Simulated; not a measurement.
Problem. GaNi$_{3}$ (Cu3Au type, Pm-3m) is relaxed with PBE (plane waves, PAW). What lattice parameters of the conventional cell result?

Solution. a = 3.585 Å.

The first step of the workflow began from a Materials Project structure, measured or hypothetical; the Crystallography Open Database copy checked does not list it. With Ga and Ni taken as one species the cell has the higher symmetry Fm-3m, so it may be an ordered model of a mixed-site phase. Whether it is the stable phase at ambient conditions was not checked. Symmetry was held in the PBE relaxation; its stability against distortions is not shown here. Spin order of the final state: ferromagnetic, the only order run, not a proven ground state.

Potentials: the later of the program's two PAW sets.
